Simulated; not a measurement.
Data sheet: AgI (DFT)

AgI:
```
AgI
1.0
    4.47316     0.00000     0.00000
   -2.23658     3.87387     0.00000
    0.00000     0.00000    14.96611
Ag I
4 4
Direct
  0.00000   0.00000   0.32290
  0.00000   0.00000   0.82290
  0.66667   0.33333   0.42718
  0.33333   0.66667   0.92718
  0.00000   0.00000   0.01449
  0.00000   0.00000   0.51449
  0.66667   0.33333   0.23544
  0.33333   0.66667   0.73544
```

Space group P6_3mc (No. 186); conventional cell a = b = 4.473 Å, c = 14.966 Å, α = β = 90.00°, γ = 120.00°.

Method: plane-wave PAW r²SCAN+D4. Structure relaxed to zero pressure with the same functional. Other levels are named where they apply.

### Cell and energy

```json
{
 "volume_per_atom": "32.42 Å³",
 "density": "6.01 g/cm³",
 "Formation energy from the elements (no fitted shifts)": "-0.29 eV/atom"
}
```

### Electronic structure

```json
{
 "band_gap": "1.97 eV (direct)",
 "valence_band_maximum": "at Γ",
 "conduction_band_minimum": "at Γ",
 "electron_effective_mass": "0.20, 0.28, 0.28 mₑ (principal values)",
 "Electron effective mass with spin–orbit coupling": "0.20, 0.28, 0.28 mₑ (principal values)",
 "Hole effective mass, band 1 of 2 at the edge": "4.1 along x, 2.1 along z (mₑ)",
 "Hole effective mass, band 2 of 2 at the edge": "0.27 along x, 2.1 along z (mₑ)",
 "Hole effective mass with spin–orbit coupling": "0.40, 0.40, 1.9 mₑ (principal values)",
 "HSE06 gap on the r²SCAN+D4 cell": "2.57 eV",
 "Gap with spin–orbit coupling": "1.69 eV"
}
```

### Mechanics

```json
{
  "Bulk modulus (Birch–Murnaghan fit)": "15.8 GPa",
  "Pressure derivative B′": "10.3",
  "Elastic constants (relaxed ions, GPa)": "C11 = 31.4, C12 = 20.0, C13 = 8.4, C33 = 22.6, C44 = 5.3",
  "mechanical_stability": "stable (all eigenvalues of C positive)",
  "hill_bulk_and_shear_moduli": "16.9 and 6.3 GPa",
  "Young's modulus": "16.8 GPa",
  "Poisson's ratio": "0.34",
  "debye_temperature_from_the_elastic_constants": "107 K"
}
```

### Phonons

```json
{
  "Highest zone-centre frequency (without LO–TO term)": "132 cm^-1",
  "zone_centre_stability": "no imaginary mode at Γ",
  "dynamical_stability_on_the_path": "stable (no imaginary branch)",
  "zero_point_energy": "13.7 meV/atom",
  "Vibrational entropy at 300 K": "55.0 J/(K·mol of atoms)"
}
```

### Charges

```json
{
  "bader_charges": "Ag +0.31 to +0.32, I -0.32 e"
}
```

The first step of the workflow began from a Materials Project structure, measured or hypothetical. Its sites differ from those of the usual phase in this space group: another stacking or structure type. Symmetry was held in the r²SCAN+D4 relaxation. No spin polarisation was allowed. The references are the lowest solids computed at this level, not always the standard phases. Spin–orbit coupling is left out wherever it is not named.

Potentials: the earlier of the program's two PAW sets. The files were generated under PBE; for other functionals the program regenerates the frozen cores, and for LDA and PBEsol the local potential too.
